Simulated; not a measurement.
**Computed properties of ThGa2**

```xyz
3
Lattice="4.2349 0.0000 0.0000 -2.1175 3.6676 0.0000 0.0000 0.0000 4.2862" Properties=species:S:1:pos:R:3 pbc="T T T"
Th    0.0000    0.0000    0.0000
Ga    0.0000    2.4450    2.1431
Ga    2.1175    1.2225    2.1431
```

Atoms are numbered in the order listed.

The cell is the one relaxed in the Materials Project (mp-11419), not relaxed further here; entries there can be hypothetical.

Spin–orbit coupling is left out, though it moves levels of the heavy atoms by tenths of an eV or more.

All numbers are computed: DFT, LDA, all-electron LAPW, scalar-relativistic; DFT, LDA, PAW with the program's default frozen-core files, scalar-relativistic.

For LAPW: a Γ-centred 11×11×10 k mesh, Fermi–Dirac smearing of 0.08 eV, basis error target 0.5 meV/atom, no spin polarisation. PAW takes a cutoff of 420 eV at this cell (files made with PBE, cores remade for this functional). The runs share mesh, smearing and spin set-up. Values come from LAPW unless marked.

```
Pressure at this cell                                                                                                  : -5.09 GPa
Band gap                                                                                                               : none: bands cross the Fermi level, a metal
Stress xx, yy, zz (compression positive)                                                                               : -5.03, -5.03, -5.20 GPa
Density of states at the Fermi level (0.2 eV bin)                                                                      : 0.37 states/eV per cell
Löwdin charges (with 0.03 e of the cell spilling out of the atomic basis, so their sizes and signs hang on that basis) : Th1 0.52, Ga2 -0.25 e
Bader charges (from the PAW run)                                                                                       : Th1 +1.37, Ga2 -0.68 e
Volume per atom                                                                                                        : 22.19 Å³
```

Timing: of two timed runs behind this (inputs of 3 atoms), the shorter took 31 s of wall time and the longer 2.6 min, on one thread (processor not recorded). The program was a development build.
